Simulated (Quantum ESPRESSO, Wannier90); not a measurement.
## WS2 (R3m): Wannier90 run

```
begin unit_cell_cart
ang
   -1.5924351455    2.7581785798    0.0000000000
   -3.1848702911    0.0000000000    0.0000000000
   -1.5924351455    0.9193928599    6.4898000000
end unit_cell_cart
begin atoms_frac
W    0.0006700000  0.0006700000 -0.0020100000
S    0.4141130000  0.4141130000 -0.2423390000
S    0.2539200000  0.2539200000  0.2382400000
end atoms_frac
```

Materials Project entry mp-9813; symmetrised, unrelaxed at this level. COD (Crystallography Open Database) has the formula in 2 space groups, this one among them (matched by group alone). Level: PBE, no spin polarisation, no spin-orbit coupling; pw.x of Quantum ESPRESSO at 60 Ry with PseudoDojo potentials, 12×12×12 k-points, Wannier90. Density: 12×12×12 mesh, cold smearing 0.01 Ry. The cell is built of weakly bound layers, chains or molecules, whose nearest atoms lie 3.84 Å apart. Database cells relaxed without dispersion often hold them too far apart, which can enlarge gaps and weakens couplings between them; spacing and stacking were not compared with the measured crystal. Spin-orbit coupling is left out although heavy elements are present.

A tight-binding model is made by disentanglement and projection with no localisation steps (num_iter = 0), so the 11 orbitals stay atom-like: hydrogen-like W: d; S: p, axes along x, y, z; frozen window up to 2.75 eV relative to the valence-band maximum. It follows pw.x to 1.2 meV rms for states up to 2.2 eV relative to the valence-band maximum. Matrix elements depend on this choice of orbitals and windows.

The 45 largest hoppings ⟨m,0|H|n,R⟩ between different sites (one of each Hermitian pair; signs follow the real orbitals' lobes; the list may end inside a set of equal values):

| m | n | R | distance of the centres (Å) | t (eV) |
|---|---|---|---|---|
| S3 py | W1 dyz | 1 0 0 | 2.34 | 1.734 |
| S2 py | W1 dyz | 1 0 0 | 2.34 | -1.732 |
| S3 pz | S2 pz | 0 0 0 | 3.29 | 1.151 |
| S3 px | W1 dxz | 0 0 0 | 2.35 | 1.137 |
| S3 px | W1 dxz | 0 1 0 | 2.35 | 1.137 |
| S2 px | W1 dxz | 0 1 0 | 2.35 | -1.137 |
| S2 px | W1 dxz | 0 0 0 | 2.35 | -1.137 |
| S2 pz | W1 dyz | 1 0 0 | 2.46 | -1.106 |
| S3 pz | W1 dyz | 1 0 0 | 2.46 | -1.103 |
| S3 px | W1 dxy | 1 0 0 | 2.29 | 1.098 |
| S2 px | W1 dxy | 1 0 0 | 2.29 | 1.096 |
| S3 px | W1 dyz | 0 0 0 | 2.36 | -1.033 |
| S3 py | W1 dxz | 0 0 0 | 2.37 | -1.033 |
| S3 px | W1 dyz | 0 1 0 | 2.36 | 1.033 |
| S3 py | W1 dxz | 0 1 0 | 2.37 | 1.033 |
| S2 py | W1 dxz | 0 1 0 | 2.37 | -1.031 |
| S2 px | W1 dyz | 0 0 0 | 2.36 | 1.031 |
| S2 py | W1 dxz | 0 0 0 | 2.37 | 1.031 |
| S2 px | W1 dyz | 0 1 0 | 2.36 | -1.031 |
| S3 py | W1 dx2-y2 | 0 0 0 | 2.33 | 0.966 |
| S3 py | W1 dx2-y2 | 0 1 0 | 2.33 | 0.966 |
| S2 py | W1 dx2-y2 | 0 1 0 | 2.33 | 0.964 |
| S2 py | W1 dx2-y2 | 0 0 0 | 2.33 | 0.964 |
| S2 pz | W1 dxz | 0 1 0 | 2.46 | 0.958 |
| S2 pz | W1 dxz | 0 0 0 | 2.46 | -0.958 |
| S3 pz | W1 dxz | 0 0 0 | 2.46 | -0.955 |
| S3 pz | W1 dxz | 0 1 0 | 2.46 | 0.955 |
| S2 px | S2 px | 0 1 0 | 3.18 | 0.935 |
| S3 px | S3 px | 0 1 0 | 3.18 | 0.935 |
| S3 pz | W1 dx2-y2 | 1 0 0 | 2.56 | -0.740 |
| S2 pz | W1 dx2-y2 | 1 0 0 | 2.55 | 0.735 |
| W1 dx2-y2 | W1 dx2-y2 | 0 1 0 | 3.18 | -0.730 |
| S2 py | W1 dz2 | 1 0 0 | 2.35 | -0.723 |
| S3 py | W1 dz2 | 1 0 0 | 2.35 | -0.723 |
| S2 pz | W1 dz2 | 0 0 0 | 2.47 | 0.721 |
| S2 pz | W1 dz2 | 0 1 0 | 2.47 | 0.721 |
| S2 pz | W1 dz2 | 1 0 0 | 2.47 | 0.721 |
| S3 pz | W1 dz2 | 0 0 0 | 2.47 | -0.721 |
| S3 pz | W1 dz2 | 0 1 0 | 2.47 | -0.721 |
| S3 pz | W1 dz2 | 1 0 0 | 2.47 | -0.721 |
| W1 dx2-y2 | W1 dxy | 1 -1 0 | 2.99 | 0.710 |
| W1 dx2-y2 | W1 dxy | 1 0 0 | 2.99 | -0.710 |
| S3 px | W1 dxy | 0 0 0 | 2.40 | 0.702 |
| S3 px | W1 dxy | 0 1 0 | 2.40 | 0.702 |
| S2 px | W1 dxy | 0 1 0 | 2.40 | 0.701 |
